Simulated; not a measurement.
A run. Input:

Input:
```yaml
crystal:
  lattice:
    - [3.3517190422, 0.0, 0.0]
    - [-1.6758595211, 2.9026738369, 0.0]
    - [0.0, 0.0, 41.0]
  periodic: [true, true, false]
  atoms:
    - { symbol: O, position: [0.0, 0.0, 0.5900593575] }
    - { symbol: Ga, position: [0.3333333333, 0.6666666667, 0.4204842646] }
    - { symbol: O, position: [0.3333333333, 0.6666666667, 0.4653427723] }
    - { symbol: Cd, position: [0.6666666667, 0.3333333333, 0.5756761588] }
    - { symbol: O, position: [0.6666666667, 0.3333333333, 0.5168456881] }
    - { symbol: In, position: [0.0, 0.0, 0.49491179] }
    - { symbol: O, position: [0.0, 0.0, 0.4099406425] }
kpoints:
  mp_grid: { grid: [24, 24, 1] }
hamiltonian:
  xc: r2scan
  dispersion: d4
  pseudopotentials: { kind: paw }
scf:
  occupations: { method: gaussian, width: 0.05 }
relax:
  f_tol: 0.002
  max_steps: 80
  cell: { stress_2d_tol: 0.01 }
output:
  eigenvalues: true
```

Output (shortened):

```
Pseudopotential: O, paw, valence charge 6
Pseudopotential: Ga, paw, valence charge 13
Pseudopotential: Cd, paw, valence charge 20
Pseudopotential: In, paw, valence charge 13
Functional definition: r2SCAN
Crystal: 7 atoms, lattice volume = 398.887 Å³
Basis set: ecut = 500 eV, 9989 PW (Γ), exchange–correlation on 100×100×1200 points (64 copies of the dense FFT grid, shifted against one another)
Bands: 42, of which v1, the nominal top of the filled ones, is band 35 counted from 1 (34 counted from 0)
Symmetry: 6 space group operations
Space group: P3m1 (ITA 156), of the structure as read, at distance tolerance 7.4e-5 Å
k-points: 61 of 576 (time reversal used)
SCF 1 converged in 11 iterations: F = -19944.910832 eV  dr2 = 1.31e-8
relax step   1: F+E_penalty+E_count = -19944.91083220 eV  Δ(F+E_penalty+E_count) = +0.000e0 eV  max|allowed force component| = 6.328e-2 eV/Å  Δτ_max = 0.0000 Å  P = +0.006 N/m  Ω = 398.887 Å³  fix = [c, alpha, beta]  reactions: c +0.000 N/m  (11 SCF iters, …
Crystal: 7 atoms, lattice volume = 398.921 Å³
SCF 2 converged in 6 iterations: F = -19944.911154 eV  dr2 = 1.80e-7
relax step   2: F+E_penalty+E_count = -19944.91115367 eV  Δ(F+E_penalty+E_count) = -3.215e-4 eV  max|allowed force component| = 4.573e-2 eV/Å  Δτ_max = 0.0043 Å  P = -0.002 N/m  Ω = 398.921 Å³  energy of the carried Pulay correction = -4.713e-6 eV  fix = [c, …
Crystal: 7 atoms, lattice volume = 399.081 Å³
Basis set: ecut = 500 eV, 10013 PW (Γ), exchange–correlation on 100×100×1200 points (64 copies of the dense FFT grid, shifted against one another)
SCF 3 converged in 6 iterations: F = -19944.911252 eV  dr2 = 5.60e-8
relax step   3: F+E_penalty+E_count = -19944.91125176 eV  Δ(F+E_penalty+E_count) = -9.809e-5 eV  max|allowed force component| = 2.658e-2 eV/Å  Δτ_max = 0.0038 Å  P = +0.020 N/m  Ω = 399.081 Å³  energy of the carried Pulay correction = -2.683e-5 eV  fix = [c, …
Crystal: 7 atoms, lattice volume = 399.139 Å³
SCF 4 converged in 6 iterations: F = -19944.911276 eV  dr2 = 1.95e-8
relax step   4: F+E_penalty+E_count = -19944.91127583 eV  Δ(F+E_penalty+E_count) = -2.407e-5 eV  max|allowed force component| = 5.022e-3 eV/Å  Δτ_max = 0.0015 Å  P = +0.005 N/m  Ω = 399.139 Å³  energy of the carried Pulay correction = -3.486e-5 eV  fix = [c, …
Crystal: 7 atoms, lattice volume = 399.209 Å³
SCF 5 converged in 7 iterations: F = -19944.911270 eV  dr2 = 2.04e-10
relax step   5: F+E_penalty+E_count = -19944.91126968 eV  Δ(F+E_penalty+E_count) = +6.149e-6 eV  max|allowed force component| = 2.844e-3 eV/Å  Δτ_max = 0.0010 Å  P = -0.001 N/m  Ω = 399.209 Å³  energy of the carried Pulay correction = -4.448e-5 eV  fix = [c, …
Crystal: 7 atoms, lattice volume = 399.220 Å³
SCF 6 converged in 6 iterations: F = -19944.911269 eV  dr2 = 1.22e-10
relax step   6: F+E_penalty+E_count = -19944.91126853 eV  Δ(F+E_penalty+E_count) = +1.152e-6 eV  max|allowed force component| = 1.103e-4 eV/Å  Δτ_max = 0.0005 Å  P = +0.001 N/m  Ω = 399.220 Å³  energy of the carried Pulay correction = -4.604e-5 eV  fix = [c, …
Crystal: 7 atoms, lattice volume = 399.220 Å³
Mixer restart at iter 10: flushing history
SCF 7 converged in 11 iterations: F = -19944.911313 eV  dr2 = 7.96e-13
relax step   7: F+E_penalty+E_count = -19944.91131259 eV  Δ(F+E_penalty+E_count) = -4.406e-5 eV  max|allowed force component| = 1.120e-4 eV/Å  Δτ_max = 0.0000 Å  P = +0.001 N/m  Ω = 399.220 Å³  fix = [c, alpha, beta]  reactions: c +0.000 N/m  stress off …
SCF converged after 11 iterations
an eigenvalue changed by more than its tolerance at an iteration that met the thresholds in force, so the SCF went on 2 times, its first undamped step at …
Free energy (F): -19944.911313 eV
Harris-Foulkes:  -19944.911313 eV  (|F-HF|=2.66e-10)
Internal energy: -19944.909614 eV  (E = F + TS)
E sigma→0 (E₀):  -19944.910464 eV
Entropy (-TS):   -0.001698 eV (-0.243 meV/atom)
Fermi energy:    -5.418664 eV
--- Per-component energies (eV) ---
  E_band       = -1615.845156
  E_kinetic    = 1568.176449
  E_local      = -331603.944932  (includes V_loc(G=0)·N_el)
  E_nonlocal   = 1032.048163
  E_hartree    = 164815.526970
  E_xc         = -720.352458
  E_vxc        = -828.291160  (∫ρ·V_xc dr)
  E_paw        = -10948.504279  (= ΣΔE_a)
  E_vpaw       = -1469.488557  (= ΣTr[D̂ρ^β])
  E_aug_tail   = 0.004030  (compensation charges beyond the density's cutoff)
  E_vtau       = 54.596978  (kinetic-family band-sum trace: ∫τ·v_τ [+ j·A + Jᵃ·Aᵃ] dr)
  E_ewald      = 155913.040760
  E_disp       = -0.524259  (pairwise vdW)
  E_core_change = -0.380058  (= ΣΔE_core)
  E_smearing   = -0.001698  (= −TS)
  E_closure    =  0.000000  (closes the sum)
  Σ components = -19944.911313   (vs F -19944.911313, Δ=0.00e0)
--- Forces (eV/Å), atoms counted from 1 ---
  atom   1  O      0.00000000     0.00000000     0.00008670
  atom   2  Ga     0.00000000     0.00000000     0.00005585
  atom   3  O      0.00000000     0.00000000    -0.00003679
  atom   4  Cd     0.00000000     0.00000000    -0.00000596
  atom   5  O      0.00000000     0.00000000    -0.00007707
  atom   6  In     0.00000000     0.00000000    -0.00010345
  atom   7  O      0.00000000     0.00000000    -0.00009607
  max |Σ_I F_I| component: 1.77e-4 eV/Å
--- 2D stress c σ (N/m, compression-positive) ---
        0.001250       0.000000       0.000000
        0.000000       0.001250       0.000000
        0.000000       0.000000       0.000000
  P = ½ c Tr σ = 0.0013 N/m
--- Band table (eV; the first three rows and the last of 61) ---
  k-point 0: bands = ["-108.6141", "-68.8224", "-68.7831", "-68.7831", "-27.2714", "-26.5779", "-25.3915", "-23.7735", "-22.1022", "-22.1022", "-21.8406", "-21.8406", "-21.5840", "-20.7204", "-20.7204", "-20.5286", "-20.3593", "-20.3593", "-13.4702", …
  k-point 1: bands = ["-108.6140", "-68.8224", "-68.7834", "-68.7832", "-27.2637", "-26.5704", "-25.3964", "-23.7685", "-22.0994", "-22.0994", "-21.8420", "-21.8408", "-21.5860", "-20.7148", "-20.7080", "-20.5219", "-20.3598", "-20.3580", "-13.4663", …
  k-point 2: bands = ["-108.6140", "-68.8223", "-68.7841", "-68.7834", "-27.2412", "-26.5489", "-25.4105", "-23.7537", "-22.0912", "-22.0906", "-21.8460", "-21.8412", "-21.5908", "-20.6988", "-20.6757", "-20.5027", "-20.3610", "-20.3508", "-13.4533", …
  k-point 60: bands = ["-108.6133", "-68.8209", "-68.7943", "-68.7920", "-26.7647", "-26.2337", "-25.4988", "-23.4603", "-21.9504", "-21.8923", "-21.8725", "-21.8138", "-21.4350", "-20.4594", "-20.4346", "-20.3817", "-20.1492", "-19.6457", "-14.2370", …
  ° read free of the cell's end (the report's vacuum.weakly_bound_levels)
--- Relaxed structure (6 steps of the walk, 6 accepted, 1 SCFs on fresh bases) ---
  F+E_penalty+E_count = -19944.91131259 eV   max|allowed force component| = 1.120e-4 eV/Å   (the final SCF, on the basis selected at the relaxed cell)
  cell:  # Å, volume = 399.2201 Å³
    - [3.3531187101662434, 0.0, -5.712939410969673e-83]
    - [-1.6765593550831217, 2.903885984908877, 1.3863170720763997e-82]
    - [-6.98836963660713e-82, 1.5546863581094705e-81, 41.0]
  atoms:
    - { symbol: O, position: [0.0, 0.0, 0.5900167614778108] }
    - { symbol: Ga, position: [0.3333333333333333, 0.6666666666666666, 0.42050965349942987] }
    - { symbol: O, position: [0.3333333333333333, 0.6666666666666666, 0.46528347982275026] }
    - { symbol: Cd, position: [0.6666666666666666, 0.3333333333333333, 0.5758528724049089] }
    - { symbol: O, position: [0.6666666666666666, 0.3333333333333333, 0.5167454344135647] }
    - { symbol: In, position: [0.0, 0.0, 0.4949947483305163] }
    - { symbol: O, position: [0.0, 0.0, 0.40985772385101943] }
```

Cost: roughly 40 core-minutes on shared cores.

The layer was typed in or built on a layer type; whether it exists free-standing was not checked. The r²SCAN+D4 relaxation kept the symmetry of its start; whether a distortion lowers the energy is not shown. Scalar-relativistic: spin–orbit coupling is off unless named, which matters more the heavier the elements.

Potentials: the later of the program's two PAW sets.

The program is a plane-wave DFT code.
